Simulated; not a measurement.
NMR crystallography of ZnO with Ba replacing Zn: given against relaxed positions

Start: a supercell of ZnO (wurtzite type, P6_3mc) built from an entry of the Crystallography Open Database (COD), with all atoms left at the host's positions.

```cif
data_BaZn15O16
_symmetry_space_group_name_H-M 'P3m1'
_symmetry_Int_Tables_number 156
_cell_length_a 6.4986
_cell_length_b 6.4986
_cell_length_c 10.4114
_cell_angle_alpha 90.000
_cell_angle_beta 90.000
_cell_angle_gamma 120.000
loop_
_atom_site_label
_atom_site_type_symbol
_atom_site_symmetry_multiplicity
_atom_site_Wyckoff_symbol
_atom_site_fract_x
_atom_site_fract_y
_atom_site_fract_z
Ba Ba 1 a 0.0000 0.0000 0.2500
Zn2 Zn 1 a 0.0000 0.0000 0.7500
Zn3 Zn 3 d 0.0000 0.5000 0.2500
Zn4 Zn 3 d 0.0000 0.5000 0.7500
Zn9 Zn 3 d 0.1667 0.8333 0.0000
Zn10 Zn 3 d 0.1667 0.8333 0.5000
Zn15 Zn 1 c 0.6667 0.3333 0.0000
Zn16 Zn 1 c 0.6667 0.3333 0.5000
O17 O 3 d 0.1667 0.8333 0.1895
O18 O 3 d 0.1667 0.8333 0.6895
O23 O 1 c 0.6667 0.3333 0.1895
O24 O 1 c 0.6667 0.3333 0.6895
O25 O 1 a 0.0000 0.0000 0.4395
O26 O 1 a 0.0000 0.0000 0.9395
O27 O 3 d 0.0000 0.5000 0.4395
O28 O 3 d 0.0000 0.5000 0.9395
```

One atom of each set is listed.

Method: Kohn–Sham DFT, PBE, plane waves and PAW, scalar-relativistic, 420 eV cutoff, Γ-centred 3×3×2 k-points, Fermi–Dirac smearing 0.01 eV.

The largest force at the start is 9.5 eV/Å. Relaxing the ions at fixed cell moves them by 0.739 Å at most (atom 25, O) and 0.197 Å rms.

```tsv
site	moved (Å)	first shell before	first shell after	V_zz before (10²¹ V/m²)	η before
Ba	0.263	4 O at 1.97–1.98 Å	4 O at 2.35–2.45 Å	-1.53	0.00
Zn3	0.101	4 O at 1.97–1.98 Å	4 O at 1.91–2.01 Å	-0.98	0.30
Zn4	0.069	4 O at 1.97–1.98 Å	4 O at 1.94–1.97 Å	0.057	0.02
Zn9	0.163	4 O at 1.97–1.98 Å	4 O at 1.94–1.96 Å	0.44	0.30
Zn10	0.185	4 O at 1.97–1.98 Å	4 O at 1.94–1.99 Å	-0.43	0.71
Zn16	0.117	4 O at 1.97–1.98 Å	4 O at 1.97–1.99 Å	-0.082	0.00
O17	0.286	3 Zn at 1.97–1.98 Å, 1 Ba at 1.98 Å	3 Zn at 1.91–1.94 Å, 1 Ba at 2.35 Å	-5.24	0.03
O18	0.142	4 Zn at 1.97–1.98 Å	4 Zn at 1.94–1.98 Å	-0.33	0.09
O24	0.119	4 Zn at 1.97–1.98 Å	4 Zn at 1.97 Å	-0.058	0.00
O25	0.739	1 Ba at 1.97 Å, 3 Zn at 1.98 Å	4 Zn at 1.98–2.35 Å, 1 Ba at 2.45 Å	-4.72	0.00
O26	0.089	4 Zn at 1.97–1.98 Å	4 Zn at 1.96–2.02 Å	-0.17	0.00
O27	0.060	4 Zn at 1.97–1.98 Å	4 Zn at 1.99–2.01 Å	-0.40	0.66
O28	0.062	4 Zn at 1.97–1.98 Å	4 Zn at 1.94–1.96 Å	-0.49	0.08
```

(1) What are V_zz and η after the relaxation?

Answers

(1) 

```json
{"site": "Ba", "V_zz after": "-16.01", "η after": "0.00", "change of V_zz": "-14.48"}
{"site": "Zn3", "V_zz after": "3.70", "η after": "0.67", "change of V_zz": "–"}
{"site": "Zn4", "V_zz after": "0.65", "η after": "0.93", "change of V_zz": "–"}
{"site": "Zn9", "V_zz after": "2.37", "η after": "0.28", "change of V_zz": "+1.93"}
{"site": "Zn10", "V_zz after": "-3.79", "η after": "0.29", "change of V_zz": "-3.36"}
{"site": "Zn16", "V_zz after": "0.38", "η after": "0.00", "change of V_zz": "+0.46"}
{"site": "O17", "V_zz after": "-8.26", "η after": "0.03", "change of V_zz": "-3.02"}
{"site": "O18", "V_zz after": "-2.32", "η after": "0.42", "change of V_zz": "-1.99"}
{"site": "O24", "V_zz after": "0.43", "η after": "0.00", "change of V_zz": "+0.48"}
{"site": "O25", "V_zz after": "-7.60", "η after": "0.00", "change of V_zz": "-2.88"}
{"site": "O26", "V_zz after": "-1.10", "η after": "0.00", "change of V_zz": "-0.93"}
{"site": "O27", "V_zz after": "-1.17", "η after": "0.93", "change of V_zz": "-0.77"}
{"site": "O28", "V_zz after": "-1.17", "η after": "0.60", "change of V_zz": "-0.68"}
```

The largest change of V_zz along a kept axis is on Ba, from -1.53 to -16.01. Small gradients that grow severalfold: Zn9 (0.44 to 2.37), Zn10 (-0.43 to -3.79), O18 (-0.33 to -2.32), O26 (-0.17 to -1.10). Where |V_zz| stays above 0.1 and the axes keep their order, η moves most on Zn10, from 0.71 to 0.29. On O28, O27 V_xx and V_yy change places (or their axes turn by over 50°), so the two values of η hide a larger change. V_zz changes sign on Zn16 (same axis), O24 (same axis). On Zn3, Zn4 the largest principal value lies along another axis in the second run, so the two V_zz can't be compared directly. The table leaves out 3 of the 16 sites, with |V_zz| up to 0.91; their tensors move by 0.76 at most along any direction. The statements above cover all sites. The host's own positions weren't relaxed first, so part of the change far from the defect can be the host's relaxation.

The defect repeats with the cell of 32 atoms, so it feels its images: sites between two images don't show the values beside a lone defect, and zeros or small values of η there can come from the images' arrangement. O and Zn carry a gradient in the pure host already, so the values there aren't the defect's effect alone. Without spin–orbit coupling (the program notes it for Ba) the gradients can shift by some per cent, and by up to a factor of two, as the program warns.
Before: With a gap of 0.1 eV on this mesh, small gradients can still move by 0.1 × 10²¹ V/m² or more as the k-mesh gets denser. The cell keeps the host's lattice, where the PBE pressure is 17 GPa. The neighbours have not yet relaxed around the defect (largest force 9.5 eV/Å), so the values at and beside it are those of a strained start, not of the defect in a real crystal.
After: The relaxation keeps the site symmetry 3m of the start, so the impurity can move only along its axis; a start off the site could end lower. With a gap of 0.9 eV on this mesh, small gradients can still move by 0.1 × 10²¹ V/m² or more as the k-mesh gets denser. The cell keeps the host's lattice, where the PBE pressure is 11 GPa.

Of two timed runs behind this (inputs of 32 atoms), the shorter took 71 s of wall time and the longer 4.7 min, on one thread of Arm Neoverse V2. Launch command: `dft run input.yaml --threads 1 --pin off --max-ram 3072MiB --backend cpu --events-out ev --progress --plain --runs-dir out`. The machines were shared, so the times are rough. The program was a development build.
